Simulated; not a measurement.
Level of theory: DFT, PBE, scalar-relativistic, collinear spin; plane waves to 420 eV with PAW datasets, 10×10×8 k-mesh, Gaussian smearing of 0.05 eV. The datasets are the program's generated set soft_2.

A compound XTl has these computed properties.

| Property | Result |
| --- | --- |
| Space group | Cmcm (No. 63) |
| Conventional cell | a = 3.880 Å, b = 12.334 Å, c = 5.026 Å, α = 90.00°, β = 90.00°, γ = 90.00° |
| Volume | 30.07 Å³/atom |
| Band gap | zero (metallic) |
| Density of states at the Fermi level | 0.77 states/(eV·atom) |
| Magnetic state | ferromagnetic |
| Site spin moments | X 7.02 μB |
| Spin moment of the cell | 15.26 μB |
| Bader charges | X 0.96; Tl -0.96 e |
| f electrons (orthogonalised atomic orbitals) | X 7.18 |

Sites: X on 4c, Tl on 4c.

Question: Which element is X?
A. Ra
B. Th
C. Ac
D. Cm

Answer: D. X is Cm, so the compound is CmTl.

This is a trial structure made by placing the elements on a prototype's sites, so it needn't be the stable form.

Without a U the 5f levels of Cm lie too near the Fermi level, so their share of the states there, and what hangs on it, is overstated. For elements this heavy, spin–orbit coupling would shift levels and gaps; it isn't included here. The run wasn't fully tested for a lower electronic state. Site moments are of spin, integrated over atomic spheres. The moments were started parallel, and the real magnetic order may be another.

The run behind this (4 atoms in its input, 2 SCF iterations) took 4.7 min of wall time on 2 threads (processor not recorded). The program was a development build.
